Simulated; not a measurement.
Relaxed SiSe2 (SiS2 type, space group Ibam):

```yaml
crystal:
  lattice:
    - [-3.14954, 4.65342, 2.92796]
    - [3.14954, -4.65342, 2.92796]
    - [3.14954, 4.65342, -2.92796]
  atoms:
    - { symbol: Se, position: [0.87181, 0.79473, 0.66653] }
    - { symbol: Se, position: [0.37181, 0.70527, 0.07708] }
    - { symbol: Se, position: [0.62819, 0.29473, 0.92292] }
    - { symbol: Se, position: [0.12819, 0.20527, 0.33347] }
    - { symbol: Si, position: [0.75000, 0.75000, 0.00000] }
    - { symbol: Si, position: [0.25000, 0.25000, 0.00000] }
```

In this cell atom 6 (Si, nearest neighbour Se at 2.289 Å; its periodic images, 5.9 Å or more away, move with it) is moved by s along Cartesian [111], unit vector (0.577, 0.577, 0.577); all other atoms and the cell stay fixed.

All values below come from PBEsol (plane waves to 420 eV, PAW, scalar-relativistic). k mesh 6×6×6 (Γ-centred), Fermi-Dirac smearing 0.05 eV. F∥ is the force on the atom along that direction. SiSe2 was relaxed with its symmetry unable to fall. The PAW data are the program's earlier set.

| s (Å) | F∥ (eV/Å) |
|---|---|
| -0.460 | 15.370 |
| -0.368 | 10.194 |
| -0.276 | 6.415 |
| -0.184 | 3.628 |
| -0.092 | 1.552 |
| 0.000 | 0.000 |
| 0.092 | -1.151 |
| 0.184 | -1.981 |
| 0.276 | -2.537 |
| 0.368 | -2.850 |
| 0.460 | -2.944 |

Task: What is the force constant k = d²E/ds² of this move at s = 0?

Result: 14.5 eV/Å². The forces along the line at the two nearest points give (1.552 − (-1.151)) / (2·0.092) = 14.69 eV/Å²; the next pair corrects for the finite step.

(For displaced atoms, the force is minus the slope of the energy, and its curvature is a force constant, which sets phonon frequencies.)
